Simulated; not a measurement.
Here is the system:

CeRh3:
```cif
data_CeRh3
_chemical_formula_sum 'Ce1 Rh3'
_space_group_name_H-M_alt 'P 1'
_space_group_IT_number 1
_cell_length_a 4.05938
_cell_length_b 4.05938
_cell_length_c 4.05938
_cell_angle_alpha 90.000
_cell_angle_beta 90.000
_cell_angle_gamma 90.000
loop_
_space_group_symop_operation_xyz
  'x, y, z'
loop_
_atom_site_label
_atom_site_type_symbol
_atom_site_fract_x
_atom_site_fract_y
_atom_site_fract_z
_atom_site_occupancy
Ce1 Ce 0.00000 0.00000 0.00000 1
Rh1 Rh 0.50000 0.00000 0.50000 1
Rh2 Rh 0.00000 0.50000 0.50000 1
Rh3 Rh 0.50000 0.50000 0.00000 1
```

This is the PBE-relaxed structure.

Q: All from plane-wave PAW PBE, unless another level is named. Estimate the density of states at the Fermi level.

A: 0.87 states/eV per atom (mean over ±0.08 eV).

Q: Next, the formation energy from the elements (no fitted shifts)?

A: -0.62 eV/atom.

Space group Pm-3m (Cu3Au type). The workflow started from a Materials Project entry (that database holds measured and hypothetical structures alike); the Crystallography Open Database files this formula in space group No. 221, but the cells were not matched. Whether it is the stable phase at ambient conditions was not checked. Symmetry was held in the PBE relaxation; whether a distortion lowers the energy is not shown. No spin polarisation was allowed. The 4f shell is in the valence. No Hubbard U is applied. The references are the lowest solids computed at this level, not always the standard phases. Scalar-relativistic: spin–orbit coupling is off unless named, which matters more the heavier the elements.

Potentials: the later of the program's two PAW sets.
